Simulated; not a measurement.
Be4H:
```
Be4H
1.0
    2.18197     0.00000     0.00000
   -1.09099     1.88964     0.00000
    0.00000     0.00000     8.38567
Be H
4 1
Direct
  0.33333   0.66667   0.67270
  0.66667   0.33333   0.89266
  0.33333   0.66667   0.10734
  0.66667   0.33333   0.32730
  0.00000   0.00000   0.50000
```

Relaxed with LDA. Special points in fractions of this cell's reciprocal vectors: Γ (0.000, 0.000, 0.000); M (0.500, 0.000, 0.000); K (0.333, 0.333, 0.000); A (0.000, 0.000, 0.500); L (0.500, 0.000, 0.500); H (0.333, 0.333, 0.500).

Q: List the band energies nearest the Fermi level at these points for plane-wave PAW LDA.

A: In eV from the Fermi level; about four levels below and three above (degenerate sets whole), none deeper than 8.9 eV; points with the same levels are listed once.

```csv
k,below,above
Γ,-6.33 -3.22,4.61 4.96 14.93
M,-3.98 -3.65 -2.68 -0.13,1.71 3.35 3.71
K,-0.61 -0.61 -0.17 -0.14 -0.14,4.79 5.55 6.00 6.00
A,-8.51 -7.52 -1.91,1.57 10.02 10.05
L,-4.47 -2.99 -2.90 -0.12,1.93 2.83 2.93
H,-0.60 -0.60 -0.16 -0.16,1.91 1.96 6.02 6.02
```

Space group P-3m1. The start of the workflow was typed in or built on a structure type; neither database checked (COD, Materials Project) lists it. The LDA relaxation kept the symmetry of its start. At this level the phase is dynamically unstable (imaginary phonons). Its formation energy is positive at this level. The cell is hypothetical and, with imaginary phonons, not even metastable as it stands.

Potentials: the earlier of the program's two PAW sets. The files were generated under PBE; for other functionals the program regenerates the frozen cores, and for LDA and PBEsol the local potential too.
